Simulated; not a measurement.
ZrRu (rock salt, Fm-3m) at seven volumes, PBEsol (plane waves, PAW), scaled uniformly. One row is withheld.

```tsv
V (Å³/atom)	P (GPa)
16.810	17.77
17.364	10.89
17.918	5.02
18.472	0.00
19.027	?
19.581	-7.96
20.135	-11.09
```

Question: Fit the shown pressures and predict the withheld one.

Answer: Third-order Birch–Murnaghan: P = (3/2)B₀(x^(7/2) − x^(5/2))[1 + (3/4)(B′ − 4)(x − 1)] with x = (V₀/V)^(2/3). Least squares on the six rows gives V₀ = 18.472 Å³/atom, B₀ = 154.4 GPa, B′ = 4.22. At V = 19.027, x = 0.9805 and P = -4.29 GPa. The run itself gave -4.29 GPa.

The start of the workflow was typed in or built on a structure type; neither database checked (COD, Materials Project) lists it. COD files the formula under space group No. 221. Whether it is the stable phase at ambient conditions was not checked. Symmetry was held in the PBEsol relaxation. At this level the phase is mechanically unstable. The run is not spin-polarised.

Potentials: the later of the program's two PAW sets.
